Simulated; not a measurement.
LaP₂Pd₂:
```xyz
5
Lattice="-2.1093 2.1093 5.0021 2.1093 -2.1093 5.0021 2.1093 2.1093 -5.0021" Properties=species:S:1:pos:R:3 pbc="T T T"
La     0.0000     0.0000     0.0000
P      0.0000     0.0000     3.8645
P      0.0000     0.0000     6.1397
Pd     0.0000     2.1093     2.5011
Pd     2.1093     0.0000     2.5011
```

Relaxed with PBE. Special points in fractions of this cell's reciprocal vectors: Γ (0.000, 0.000, 0.000); X (0.000, 0.000, 0.500); P (0.250, 0.250, 0.250); N (0.000, 0.500, 0.000); M (0.500, 0.500, -0.500); S (0.294, 0.706, -0.294); S0 (-0.294, 0.294, 0.294); R (-0.089, 0.089, 0.500); G (0.500, 0.500, -0.089).

Q: List the band energies nearest the Fermi level at these points for PBE in a plane-wave PAW code.

A: In eV from the Fermi level; about four levels below and three above (degenerate sets whole), none deeper than 8.9 eV; points with the same levels are listed once.

```tsv
k	below	above
Γ	-1.26 -0.99 -0.54 -0.54	1.91 2.09 2.19
X	-2.23 -2.11 -1.06 -0.76	0.95 1.75 2.03
P	-2.20 -2.20 -0.87 -0.87	0.65 1.92 1.92
N	-3.14 -2.35 -1.53 -0.02	0.62 0.84 1.88
M	-1.67 -1.67 -1.36 -1.26	0.44 1.03 1.75
S	-3.00 -1.39 -1.23 -0.90	0.95 1.56 1.68
R	-2.04 -1.71 -1.05 -0.79	1.10 1.76 2.00
```

Space group I4/mmm. The first step of the workflow began from a Materials Project structure, measured or hypothetical; the Crystallography Open Database copy checked does not list it. Whether it is the stable phase at ambient conditions was not checked. The PBE relaxation kept the symmetry of its start; of distortions, only those at the zone centre were tested. No spin polarisation was allowed. Scalar-relativistic: spin–orbit coupling is off unless named, which matters more the heavier the elements.

Potentials: the later of the program's two PAW sets.
